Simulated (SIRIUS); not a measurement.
Band structure of ZnS (F-43m, 2 atoms in the cell; from Materials Project mp-10695, lattice scaled a little).

```
ZnS
1.0
    0.00000     2.73624     2.73624
    2.73624     0.00000     2.73624
    2.73624     2.73624     0.00000
Zn S
1 1
Direct
  0.00000   0.00000   0.00000
  0.25000   0.25000   0.25000
```

All values come from this method and carry its errors: PBE, PseudoDojo 0.5 standard norm-conserving PBE (tails mended) pseudopotentials (plane waves; SIRIUS).

Settings: parameters.ngridk = 8 8 8; parameters.xc_functionals = [XC_GGA_X_PBE, XC_GGA_C_PBE]; parameters.gk_cutoff = 9.165 1/bohr; parameters.pw_cutoff = 18.331 1/bohr; parameters.smearing = gaussian; parameters.smearing_width = 0.0001 Ha; potentials = PseudoDojo 0.5 standard norm-conserving PBE (tails mended) pseudopotentials; parameters.electronic_structure_method = pseudopotential; parameters.num_bands = 19; parameters.num_mag_dims = 0; parameters.num_dft_iter = 100; parameters.energy_tol = 1e-07 Ha; parameters.density_tol = 1e-06; mixer.type = broyden2.

The structure comes from a collection of computed structures, made at another level of theory; the collection holds predicted forms beside known ones. Its lattice was then scaled.

Q: Predict the gap along the standard path and the places of the band edges.

A: The gap along the path is 1.95 eV, direct at Γ to within 0.01 eV.

Points are given in units of this cell's reciprocal vectors. Levels in eV from the top of the valence band on the path, bands 10 to 17:
```csv
point,10,11,12,13,14,15,16,17
Γ (0 0 0),-5.75,0.00,0.00,0.00,1.95,6.40,6.40,6.40
X (0.5 0 0.5),-5.54,-4.41,-2.08,-2.08,3.49,4.07,10.70,11.69
W (0.5 0.25 0.75),-5.38,-4.40,-2.57,-2.56,5.71,5.86,7.78,8.22
K (0.375 0.375 0.75),-5.43,-4.43,-2.93,-1.69,4.16,5.87,9.26,9.65
L (0.5 0.5 0.5),-5.55,-5.04,-0.81,-0.81,3.24,6.93,6.93,8.73
U (0.625 0.25 0.625),-5.43,-4.43,-2.93,-1.69,4.16,5.87,9.26,9.64
```

“Tails mended”: in these copies of the files the far tail of each local potential was reset to the Coulomb form.
